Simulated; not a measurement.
K₄Br₂O:
```
K4Br2O
1.0
   -2.57082     2.57082     8.26215
    2.57082    -2.57082     8.26215
    2.57082     2.57082    -8.26215
K Br O
4 2 1
Direct
  0.15439   0.15439   0.00000
  0.84561   0.84561   0.00000
  0.50000   0.00000   0.50000
  0.00000   0.50000   0.50000
  0.35594   0.35594   0.00000
  0.64406   0.64406   0.00000
  0.00000   0.00000   0.00000
```

Relaxed with r²SCAN. Independent-particle spectrum: no excitons, no local fields, no scissors shift; 0.1 eV broadening; ε₁ of the summed bands alone.

Task: Tabulate the dielectric function from plane-wave PAW r²SCAN.

Result: 

```tsv
E (eV)	ε₁ xx	ε₂ xx	ε₁ zz	ε₂ zz
0.0	2.63	0.00	2.70	0.00
0.3	2.64	0.00	2.70	0.00
0.6	2.65	0.00	2.71	0.00
0.9	2.67	0.00	2.73	0.00
1.2	2.72	0.00	2.77	0.00
1.5	2.80	0.12	2.83	0.00
1.8	2.70	0.16	2.98	0.04
2.1	2.67	0.13	2.94	0.29
2.4	2.71	0.09	2.83	0.32
2.7	2.79	0.10	2.78	0.29
3.0	2.83	0.15	2.79	0.25
3.3	2.85	0.17	2.83	0.23
3.6	2.89	0.18	2.90	0.20
3.9	2.98	0.16	3.00	0.19
4.2	3.08	0.25	3.15	0.21
4.5	3.14	0.23	3.40	0.27
4.8	3.42	0.19	3.56	0.42
5.1	3.75	0.65	3.59	1.14
5.4	3.62	0.96	3.19	1.35
5.7	3.68	1.18	3.18	1.17
6.0	3.57	1.71	3.35	1.20
6.3	2.97	1.29	2.82	1.38
6.6	3.62	1.47	3.27	1.11
6.9	3.75	2.07	3.57	1.52
7.2	3.26	2.68	3.55	1.78
7.5	2.44	3.40	3.77	2.46
7.8	1.24	2.17	2.84	2.39
8.1	2.56	1.38	3.73	3.12
8.4	2.33	2.53	1.90	3.98
8.7	2.10	2.64	1.53	3.49
9.0	1.89	2.65	0.81	3.15
9.3	1.41	3.21	-0.34	3.13
9.6	0.81	3.08	-0.15	1.96
9.9	0.22	2.56	0.62	1.39
10.2	-0.05	1.94	0.67	1.47
10.5	0.15	1.35	0.77	1.27
10.8	0.40	1.29	0.96	1.49
11.1	0.41	0.94	0.82	1.09
11.4	0.78	0.88	1.38	1.51
11.7	1.03	0.94	0.79	1.71
12.0	0.81	1.21	0.44	1.62
```

Task: From ε at 2.0 eV (xx: 2.68 + 0.14i), find n, k, the normal reflectivity and the absorption coefficient.

Result: n = 1.64, k = 0.043, R = 6 %, α = 2kE/ħc = 8700 cm⁻¹.

With all bands, ε∞ without local fields is 2.69 (xx = yy), 2.75 (zz).

Space group I4/mmm. The workflow started from a Materials Project entry (that database holds measured and hypothetical structures alike); the Crystallography Open Database files this formula in space group No. 139, but the cells were not matched. Whether it is the stable phase at ambient conditions was not checked. The r²SCAN relaxation kept the symmetry of its start; whether a distortion lowers the energy is not shown. Scalar-relativistic: spin–orbit coupling is off unless named, which matters more the heavier the elements.

Potentials: the later of the program's two PAW sets.
